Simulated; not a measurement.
FeS:
```
CELL_PARAMETERS angstrom
      3.33009     0.00000     0.00000
     -1.66504     2.88394     0.00000
      0.00000     0.00000     5.09016
ATOMIC_POSITIONS crystal
  Fe 0.00000 0.00000 0.00000
  Fe 0.00000 0.00000 0.50000
  S  0.33333 0.66667 0.25000
  S  0.66667 0.33333 0.75000
```

Relaxed with PBE. Special points in fractions of this cell's reciprocal vectors: Γ (0.000, 0.000, 0.000); M (0.500, 0.000, 0.000); K (0.333, 0.333, 0.000); A (0.000, 0.000, 0.500); L (0.500, 0.000, 0.500); H (0.333, 0.333, 0.500).

Task: List the band energies nearest the Fermi level at these points for PBE in a plane-wave PAW code.

Result: In eV from the Fermi level; about four levels below and three above (degenerate sets whole), none deeper than 8.9 eV; points with the same levels are listed once.

| k | below | above |
|---|---|---|
| Γ | -1.68 -1.68 -0.96 -0.27 -0.27 | 1.22 3.08 3.08 |
| M | -0.79 -0.72 -0.20 -0.03 | 0.80 2.32 3.00 |
| K | -0.89 -0.89 -0.58 -0.58 -0.39 | 0.54 0.54 1.18 1.18 |
| A | -1.39 -1.39 -1.39 -1.39 -0.82 -0.82 | 1.67 1.67 1.67 1.67 |
| L | -0.54 -0.54 -0.46 -0.46 | 0.68 0.68 1.91 1.91 |
| H | -0.11 -0.11 -0.03 -0.03 | 2.73 2.73 6.17 6.17 |

Space group P6_3/mmc (NiAs type). The workflow started from an entry of the Crystallography Open Database (COD), which files this formula under 3 space groups. Its standing as an ambient phase is unchecked. Symmetry was held in the PBE relaxation; whether a distortion lowers the energy is not shown. The workflow began spin-polarised and lost its moments. The volume moved by -17 % from the start of the relaxation. The volume fell by over 15 % from the filed cell, which may lack light atoms or belong to other conditions.

Potentials: the later of the program's two PAW sets.
